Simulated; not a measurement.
An unnamed-code run. Input:

Unnamed-code input:
```yaml
crystal:
  lattice:
    - [4.5329597666, 0.0, 0.0]
    - [-2.2664798833, 3.9256583122, 0.0]
    - [0.0, 0.0, 6.9106272701]
  atoms:
    - { symbol: Ba, position: [0.0, 0.0, 0.5] }
    - { symbol: Mg, position: [0.6666666667, 0.3333333333, 0.8889463424] }
    - { symbol: Mg, position: [0.3333333333, 0.6666666667, 0.1110536576] }
    - { symbol: Fe, position: [0.0, 0.0, 0.0] }
    - { symbol: H, position: [0.319475272, 0.159737636, 0.1353339108] }
    - { symbol: H, position: [0.680524728, 0.840262364, 0.8646660892] }
    - { symbol: H, position: [0.840262364, 0.159737636, 0.1353339108] }
    - { symbol: H, position: [0.159737636, 0.840262364, 0.8646660892] }
    - { symbol: H, position: [0.840262364, 0.680524728, 0.1353339108] }
    - { symbol: H, position: [0.159737636, 0.319475272, 0.8646660892] }
    - { symbol: H, position: [0.6666666667, 0.3333333333, 0.612387991] }
    - { symbol: H, position: [0.3333333333, 0.6666666667, 0.387612009] }
kpoints:
  mp_grid: { grid: [7, 7, 4] }
hamiltonian:
  xc: r2scan
  pseudopotentials: { kind: paw }
scf:
  occupations: { method: gaussian, width: 0.01 }
relax:
  f_tol: 0.01
  max_steps: 60
  cell: { stress_tol: 0.03 }
output: { eigenvalues: true }
```

Output (shortened):

```
Relaxation: its limit of steps is 60 (relax.max_steps)
Pseudopotentials: kind: paw
Pseudopotential: Ba, paw, valence charge 10
Pseudopotential: Mg, paw, valence charge 10
Pseudopotential: Fe, paw, valence charge 16
Pseudopotential: H, paw, valence charge 1
Functional definition: r2SCAN
Crystal: 12 atoms, lattice volume = 122.974 Å³
Basis set: ecut = 500 eV, 3115 PW (Γ), exchange–correlation on 144×144×216 points (64 copies of the dense FFT grid, shifted against one another)
Bands: 39, of which v1, the nominal top of the filled ones, is band 27 counted from 1 (26 counted from 0)
Symmetry: 12 space group operations
Space group: P-3m1 (ITA 164), of the structure as read, at distance tolerance 5.0e-5 Å
k-points: 28 of 196
PAW frozen core: Ba, regenerated for the run's functional
PAW frozen core: Mg, regenerated for the run's functional
PAW frozen core: Fe, regenerated for the run's functional
Initial wavefunctions: pseudopotential atomic-orbital guess
Eigensolver: davidson
Functional: x = r2scan, c = r2scan; τ floored in thin density (d = 2e-4 eV/Å³)
all-band conjugate gradients solve this SCF's bands
SCF 1 converged in 9 iterations: F = -14435.985776 eV  dr2 = 2.64e-9
relax step   1: F+E_penalty+E_count = -14435.98577597 eV  Δ(F+E_penalty+E_count) = +0.000e0 eV  max|allowed force component| = 8.912e-4 eV/Å  Δτ_max = 0.0000 Å  P = -0.007 GPa  Ω = 122.974 Å³  (9 SCF iters, dr2 threshold 1.00e-7 eV, accepted)
Crystal: 12 atoms, lattice volume = 122.974 Å³
Initial density: handed on by an earlier stage of this run
Initial wavefunctions: pseudopotential atomic-orbital guess (no wavefunctions were taken with the density)
SCF 2 converged in 7 iterations: F = -14435.985776 eV  dr2 = 9.96e-12
relax step   2: F+E_penalty+E_count = -14435.98577598 eV  Δ(F+E_penalty+E_count) = -8.731e-10 eV  max|allowed force component| = 8.886e-4 eV/Å  Δτ_max = 0.0000 Å  P = -0.007 GPa  Ω = 122.974 Å³  stress off target by 1.02e-2 GPa  SCF on the basis re-selected …
SCF converged after 7 iterations
Free energy (F): -14435.985776 eV
Harris-Foulkes:  -14435.985776 eV  (|F-HF|=7.28e-12)
Internal energy: -14435.985776 eV  (E = F + TS)
E sigma→0 (E₀):  -14435.985776 eV
Fermi energy:    6.919911 eV
--- Per-component energies (eV) ---
  E_band       = -1193.468057
  E_kinetic    = 794.348232
  E_local      = -8394.584109  (includes V_loc(G=0)·N_el)
  E_nonlocal   = 468.115534
  E_hartree    = 3427.400838
  E_xc         = -404.762413
  E_vxc        = -506.735409  (∫ρ·V_xc dr)
  E_paw        = -7221.393859  (= ΣΔE_a)
  E_vpaw       = -439.224378  (= ΣTr[D̂ρ^β])
  E_aug_tail   = -0.003126  (compensation charges beyond the density's cutoff)
  E_vtau       = 29.813477  (kinetic-family band-sum trace: ∫τ·v_τ [+ j·A + Jᵃ·Aᵃ] dr)
  E_ewald      = -3104.835397
  E_core_change = -0.271475  (= ΣΔE_core)
  E_smearing   =  0.000000  (= −TS)
  E_closure    =  0.000000  (closes the sum)
  Σ components = -14435.985776   (vs F -14435.985776, Δ=0.00e0)
--- Forces (eV/Å), atoms counted from 1 ---
  atom   1  Ba     0.00000000     0.00000000     0.00000000
  atom   2  Mg     0.00000000     0.00000000     0.00030115
  atom   3  Mg     0.00000000     0.00000000    -0.00030115
  atom   4  Fe     0.00000000     0.00000000     0.00000000
  atom   5  H     -0.00017308    -0.00009993    -0.00088859
  atom   6  H      0.00017308     0.00009993     0.00088859
  atom   7  H      0.00017308    -0.00009993    -0.00088859
  atom   8  H     -0.00017308     0.00009993     0.00088859
  atom   9  H      0.00000000     0.00019986    -0.00088859
  atom  10  H      0.00000000    -0.00019986     0.00088859
  atom  11  H      0.00000000     0.00000000     0.00069323
  atom  12  H      0.00000000     0.00000000    -0.00069323
  max |Σ_I F_I| component: 2.06e-18 eV/Å
--- Stress (GPa, compression-positive) ---
       -0.010174       0.000000       0.000000
        0.000000      -0.010174       0.000000
        0.000000       0.000000      -0.000305
  P = ⅓ Tr σ = -0.0069 GPa (-0.069 kbar)
  The stress holds the Pulay correction. Without it, at fixed plane waves, as pw.x and ABINIT print it: P = -0.0641 GPa
  The stress includes an estimate of the error left by incomplete SCF convergence (largest component 0.0000 GPa).
--- Band table (eV; the first three rows and the last of 28) ---
  k-point 0: bands = ["-82.6245", "-71.7160", "-71.7132", "-47.3920", "-47.3920", "-47.3553", "-36.8280", "-36.8280", "-36.8147", "-36.8142", "-36.8142", "-36.8065", "-21.5738", "-6.5680", "-6.2671", "-6.2671", "-2.8681", "1.4032", "2.4052", "2.5124", …
  k-point 1: bands = ["-82.6245", "-71.7160", "-71.7132", "-47.3920", "-47.3920", "-47.3553", "-36.8280", "-36.8280", "-36.8147", "-36.8142", "-36.8142", "-36.8065", "-21.5736", "-6.6086", "-6.2672", "-6.2672", "-2.6730", "0.8581", "2.5419", "2.5419", …
  k-point 2: bands = ["-82.6245", "-71.7160", "-71.7132", "-47.3920", "-47.3920", "-47.3553", "-36.8280", "-36.8280", "-36.8147", "-36.8142", "-36.8142", "-36.8065", "-21.5735", "-6.6475", "-6.2672", "-6.2672", "-2.4502", "0.4288", "2.5738", "2.5738", …
  k-point 27: bands = ["-82.6245", "-71.7149", "-71.7143", "-47.3922", "-47.3921", "-47.3553", "-36.8308", "-36.8262", "-36.8241", "-36.8123", "-36.8070", "-36.8065", "-21.5424", "-6.6229", "-6.5079", "-6.4946", "-0.6047", "0.6103", "0.7894", "2.1693", …
  band table: 39 of 39 bands, residual norms ≤ 1.0e-3 eV
--- Relaxed structure (1 steps of the walk, 1 accepted, 1 SCFs on fresh bases) ---
  F+E_penalty+E_count = -14435.98577598 eV   max|allowed force component| = 8.886e-4 eV/Å   (the final SCF, on the basis selected at the relaxed cell)
to start a new deck from the relaxed geometry:
  cell:  # Å, volume = 122.9736 Å³
    - [4.5329597665951615, 0.0, 0.0]
    - [-2.2664798832975808, 3.92565831220419, 0.0]
    - [0.0, 0.0, 6.9106272701]
  atoms:
    - { symbol: Ba, position: [0.0, 0.0, 0.5] }
    - { symbol: Mg, position: [0.6666666666666667, 0.3333333333333333, 0.8889463424] }
    - { symbol: Mg, position: [0.3333333333333333, 0.6666666666666667, 0.1110536576] }
    - { symbol: Fe, position: [0.0, 0.0, 0.0] }
    - { symbol: H, position: [0.319475272, 0.159737636, 0.1353339108] }
    - { symbol: H, position: [0.680524728, 0.840262364, 0.8646660892] }
    - { symbol: H, position: [0.840262364, 0.159737636, 0.1353339108] }
    - { symbol: H, position: [0.15973763599999996, 0.840262364, 0.8646660892] }
    - { symbol: H, position: [0.840262364, 0.6805247279999999, 0.1353339108] }
    - { symbol: H, position: [0.159737636, 0.319475272, 0.8646660892] }
    - { symbol: H, position: [0.6666666666666667, 0.3333333333333333, 0.612387991] }
    - { symbol: H, position: [0.3333333333333333, 0.6666666666666667, 0.387612009] }
```

Cost: around 70 core-seconds (rough) on shared cores.

The first step of the workflow began from a Materials Project structure, measured or hypothetical; the Crystallography Open Database copy checked does not list it. Whether it is the stable phase at ambient conditions was not checked. The cell was relaxed with r²SCAN under the symmetry of its start; whether a distortion lowers the energy is not shown. The run is not spin-polarised. Scalar-relativistic: spin–orbit coupling is off unless named, which matters more the heavier the elements.

Potentials: the later of the program's two PAW sets.

The unnamed code is a plane-wave DFT program.
